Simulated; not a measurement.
Input:

Input:
```yaml
crystal:
  lattice:
    - [0.0, 3.0668980123, 3.0668980123]
    - [3.0668980123, 0.0, 3.0668980123]
    - [3.0668980123, 3.0668980123, 0.0]
  atoms:
    - { symbol: Pb, position: [0.0, 0.0, 0.0] }
    - { symbol: Se, position: [0.5, 0.5, 0.5] }
kpoints:
  mp_grid: { grid: [7, 7, 7] }
basis: { xc_grid: 2 }
hamiltonian:
  xc: pbe
  dispersion: d3bj
  pseudopotentials: { kind: paw }
scf:
  occupations: { method: fixed }
output:
  optics: { e_range: [0.0, 15.0], de: 0.05, sigma: 0.1, bands: { spectra_wanted_up_to: 12 eV } }
```

Output (shortened):

```
output.optics: the spectra are integrated over the Brillouin zone by k·p interpolation around the k-points, where levels, occupations, output.optics.sigma and …
Pseudopotential: Pb, paw, valence charge 14
Pseudopotential: Se, paw, valence charge 16
Functional definition: PBE
Crystal: 2 atoms, lattice volume = 57.694 Å³
Basis set: ecut = 420 eV, 1139 PW (Γ), exchange–correlation on 60×60×60 points (8 copies of the dense FFT grid, shifted against one another)
Bands: 19, of which v1, the nominal top of the filled ones, is band 15 counted from 1 (14 counted from 0)
Symmetry: 48 space group operations
Space group: Fm-3m (ITA 225), of the structure as read, at distance tolerance 3.9e-5 Å
k-points: 20 of 343
SCF iter   1: F=—  HF=-17377.342827 eV  |F-HF|=—  |Δ(HF+E_count)|=         —  Δρ=5.11e-4  dr2=1.43e-4  ethr=1.77e-3  ⟨swp⟩=4.5  Hψ=1525  notcnv=0  defer=30
preconditioner: auto → none
SCF iter   2: F=—  HF=-17377.341871 eV  |F-HF|=—  |Δ(HF+E_count)|=   9.55e-4  Δρ=3.37e-4  dr2=3.50e-5  ethr=4.77e-7  ⟨swp⟩=2.2  Hψ=891  notcnv=0  defer=34
SCF iter   3: F=—  HF=-17377.341880 eV  |F-HF|=—  |Δ(HF+E_count)|=   9.19e-6  Δρ=1.79e-4  dr2=8.49e-6  ethr=1.17e-7  ⟨swp⟩=2.0  Hψ=650  notcnv=0  defer=28
SCF iter   4: F=—  HF=-17377.341901 eV  |F-HF|=—  |Δ(HF+E_count)|=   2.07e-5  Δρ=4.85e-5  dr2=1.52e-6  ethr=2.83e-8  ⟨swp⟩=2.0  Hψ=683  notcnv=0  defer=15
SCF iter   5: F=—  HF=-17377.341899 eV  |F-HF|=—  |Δ(HF+E_count)|=   1.87e-6  Δρ=2.00e-5  dr2=2.77e-7  ethr=5.06e-9  ⟨swp⟩=2.0  Hψ=556  notcnv=0  defer=2
SCF iter   6: F=—  HF=-17377.341899 eV  |F-HF|=—  |Δ(HF+E_count)|=   1.48e-7  Δρ=8.68e-6  dr2=4.27e-8  ethr=9.25e-10  ⟨swp⟩=2.0  Hψ=680  notcnv=0  defer=2
SCF iter   7: F=—  HF=-17377.341899 eV  |F-HF|=—  |Δ(HF+E_count)|=   1.05e-8  Δρ=6.48e-6  dr2=2.46e-8  ethr=1.42e-10  ⟨swp⟩=2.0  Hψ=680  notcnv=0  defer=2
SCF iter   8: F=—  HF=-17377.341899 eV  |F-HF|=—  |Δ(HF+E_count)|=   1.67e-8  Δρ=2.66e-6  dr2=4.10e-9  ethr=8.19e-11  ⟨swp⟩=2.0  Hψ=620  notcnv=0  defer=2
SCF iter  10: F=-17377.341899 eV  HF=-17377.341899 eV  |F-HF|=0.00e0  |Δ(HF+E_count)|=  1.60e-10  Δρ=6.25e-8  dr2=2.22e-12  ethr=1.00e-12  ⟨swp⟩=2.6  Hψ=1614  notcnv=0
SCF 1 converged in 10 iterations: F = -17377.341899 eV  dr2 = 2.22e-12
NSCF: frozen V_eff on 20 k-points
Optics k sum: 0 of 20 k-points
Optics k sum: 1 of 20 k-points
Optics k sum: 2 of 20 k-points
Optics k sum: 3 of 20 k-points
Optics k sum: 4 of 20 k-points
Optics k sum: 5 of 20 k-points
Optics k sum: 6 of 20 k-points
Optics k sum: 7 of 20 k-points
Optics k sum: 8 of 20 k-points
Optics k sum: 9 of 20 k-points
Optics k sum: 10 of 20 k-points
Optics k sum: 11 of 20 k-points
Optics k sum: 12 of 20 k-points
Optics k sum: 13 of 20 k-points
Optics k sum: 14 of 20 k-points
Optics k sum: 15 of 20 k-points
Optics k sum: 16 of 20 k-points
Optics k sum: 17 of 20 k-points
Optics k sum: 18 of 20 k-points
Optics k sum: 19 of 20 k-points
Optics k sum: 20 of 20 k-points
Optics k sum: 0 of 20 k-points
Optics k sum: 1 of 20 k-points
Optics k sum: 2 of 20 k-points
Optics k sum: 3 of 20 k-points
Optics k sum: 4 of 20 k-points
Optics k sum: 5 of 20 k-points
Optics k sum: 6 of 20 k-points
Optics k sum: 7 of 20 k-points
Optics k sum: 8 of 20 k-points
Optics k sum: 9 of 20 k-points
Optics k sum: 10 of 20 k-points
Optics k sum: 11 of 20 k-points
Optics k sum: 12 of 20 k-points
Optics k sum: 13 of 20 k-points
Optics k sum: 14 of 20 k-points
Optics k sum: 15 of 20 k-points
Optics k sum: 16 of 20 k-points
Optics k sum: 17 of 20 k-points
Optics k sum: 18 of 20 k-points
Optics k sum: 19 of 20 k-points
Optics k sum: 20 of 20 k-points
Optics k sum: 0 of 20 k-points
Optics k sum: 1 of 20 k-points
Optics k sum: 2 of 20 k-points
Optics k sum: 3 of 20 k-points
Optics k sum: 4 of 20 k-points
Optics k sum: 5 of 20 k-points
Optics k sum: 6 of 20 k-points
Optics k sum: 7 of 20 k-points
Optics k sum: 8 of 20 k-points
Optics k sum: 9 of 20 k-points
Optics k sum: 10 of 20 k-points
Optics k sum: 11 of 20 k-points
Optics k sum: 12 of 20 k-points
Optics k sum: 13 of 20 k-points
Optics k sum: 14 of 20 k-points
Optics k sum: 15 of 20 k-points
Optics k sum: 16 of 20 k-points
Optics k sum: 17 of 20 k-points
Optics k sum: 18 of 20 k-points
Optics k sum: 19 of 20 k-points
Optics k sum: 20 of 20 k-points
NSCF: frozen V_eff on 1 k-points
NSCF: frozen V_eff on 1 k-points
NSCF: frozen V_eff on 1 k-points
NSCF: frozen V_eff on 1 k-points
output.optics: what the bands over the 32 summed would add to eps1, eps2 and the energy-loss function is held between a lower and an upper bound (7 Lanczos …
SCF converged after 10 iterations
Free energy (F): -17377.341899 eV
Harris-Foulkes:  -17377.341899 eV  (|F-HF|=0.00e0)
Internal energy: -17377.341899 eV  (E = F + TS)
E sigma→0 (E₀):  -17377.341899 eV
Fermi energy:    8.683384 eV
--- Per-component energies (eV) ---
  E_band       = -427.505468
  E_kinetic    = 406.067863
  E_local      = -3537.263986  (includes V_loc(G=0)·N_el)
  E_nonlocal   = -245.929542
  E_hartree    = 1646.528986
  E_xc         = -325.749273
  E_vxc        = -231.436014  (∫ρ·V_xc dr)
  E_paw        = -12314.691443  (= ΣΔE_a)
  E_vpaw       = -112.001226  (= ΣTr[D̂ρ^β])
  E_aug_tail   = -0.000624  (compensation charges beyond the density's cutoff)
  E_ewald      = -3005.571683
  E_disp       = -0.732197  (pairwise vdW)
  E_smearing   =  0.000000  (= −TS)
  E_closure    = 0.000000  (closes the sum)
  Σ components = -17377.341899   (vs F -17377.341899, Δ=0.00e0)
  [band-id]    e_kinetic+e_local+e_nonlocal+2·e_hartree+e_vxc+e_vpaw+e_augmentation_tail = -427.505556   (vs E_band -427.505468, Δ=-8.79e-5)
--- Band table (eV; the first three rows and the last of 20) ---
  k-point 0: bands = ["-38.2716", "-38.2716", "-38.2693", "-38.2693", "-38.2693", "-7.9047", "-7.9047", "-7.9047", "-7.9006", "-7.9006", "-4.6175", "2.6228", "7.0744", "7.0744", "7.0744", "13.6278", "13.6278", "13.6278", "15.4641"]
  k-point 1: bands = ["-38.2716", "-38.2716", "-38.2693", "-38.2693", "-38.2693", "-7.9061", "-7.9061", "-7.9040", "-7.8977", "-7.8977", "-4.4658", "2.1311", "7.1274", "7.1274", "7.4158", "12.3531", "12.8033", "12.8033", "15.2661"]
  k-point 2: bands = ["-38.2716", "-38.2716", "-38.2692", "-38.2692", "-38.2692", "-7.9160", "-7.9160", "-7.9026", "-7.8844", "-7.8844", "-4.0647", "1.1197", "7.2784", "7.2784", "8.0527", "10.7240", "11.5584", "11.5584", "15.6671"]
  k-point 19: bands = ["-38.2716", "-38.2715", "-38.2692", "-38.2692", "-38.2692", "-7.9853", "-7.9028", "-7.8967", "-7.8857", "-7.8636", "-3.2111", "0.8675", "4.6268", "5.2855", "7.8766", "11.0183", "13.4483", "14.0457", "15.8986"]
```

Cost: roughly 30 core-seconds on shared cores.

The cell was relaxed with PBE+D3(BJ) under the symmetry of its start; of distortions, only those at the zone centre were tested. The volume moved by -18 % from the start of the relaxation. Spin–orbit coupling is left out wherever it is not named.

Potentials: the later of the program's two PAW sets.

The program is a plane-wave DFT code.
